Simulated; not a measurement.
TlAg3Te2: one input, then a changed one

The geometry is COD entry 1510042, unchecked; take it as a test cell.

First run: DFT, PBE, PAW with the program's default frozen-core files, scalar-relativistic.

Command: `dft run input.yaml --threads 2 --pin off --max-ram 6144MiB --backend cpu --events-out ev --progress --plain --runs-dir out` The run took 48 s on 2 threads of Arm Neoverse V2 (shared host), peak memory 1 GiB.

```yaml
crystal:
  lattice:
    - [2.3, -7.725, 0.0]
    - [2.3, 7.725, 0.0]
    - [0.0, 0.0, 4.76]
  atoms:
    - { symbol: Tl, position: [0.0, 0.0, 0.0] }
    - { symbol: Ag, position: [0.5, 0.5, 0.5] }
    - { symbol: Ag, position: [0.315, 0.685, 0.0] }
    - { symbol: Ag, position: [0.685, 0.315, 0.0] }
    - { symbol: Te, position: [0.125, 0.875, 0.5] }
    - { symbol: Te, position: [0.875, 0.125, 0.5] }
kpoints:
  mp_grid: { grid: [7, 7, 7] }
  band_path:
    path:
      - [0.0, 0.0, 0.0]
      - [-0.5, 0.5, 0.0]
      - [-0.2721614772, 0.7278385228, 0.0]
      - [0.2721614772, 0.2721614772, 0.0]
      - [0.0, 0.0, 0.0]
      - [0.0, 0.0, 0.5]
      - [0.2721614772, 0.2721614772, 0.5]
      - [-0.2721614772, 0.7278385228, 0.5]
      - [-0.5, 0.5, 0.5]
    npoints: 14
scf:
  occupations: { method: fermi_dirac, width: 0.03 }
hamiltonian:
  xc: pbe
  pseudopotentials: { kind: paw }
output:
  forces: true
  stress: true
  eigenvalues: true
  efg: { contact_densities: true }
  populations: true
  bader: true
  dos: { projected: true, de: 0.2, e_range: [-14, 8] }
  write_density: true
  write_potential: true
  elf: true
  volumetric_format: npy
```

Result: converged; pressure -1.68 GPa; largest force 1.374 eV/Å; no gap on the k mesh; 8 SCF iterations.

No spin–orbit coupling, which matters for the heavy atoms here.

The input is then changed:

```diff
@@ -11,4 +11,5 @@
     - { symbol: Te, position: [0.125, 0.875, 0.5] }
     - { symbol: Te, position: [0.875, 0.125, 0.5] }
+  symmetry: { detect: false }
 kpoints:
   mp_grid: { grid: [7, 7, 7] }
@@ -26,5 +27,6 @@
     npoints: 14
 scf:
-  occupations: { method: fermi_dirac, width: 0.03 }
+  occupations: { method: cold, width: 0.2 }
+  algorithm: density_mixing
 hamiltonian:
   xc: pbe
@@ -36,9 +38,3 @@
   efg: { contact_densities: true }
   populations: true
-  bader: true
-  dos: { projected: true, de: 0.2, e_range: [-14, 8] }
-  write_density: true
-  write_potential: true
-  elf: true
-  volumetric_format: npy
```

Q: Predict the outcome of the changed run.

A: It converged; pressure -1.75 GPa; largest force 1.397 eV/Å; no gap on the k mesh; 8 SCF iterations.
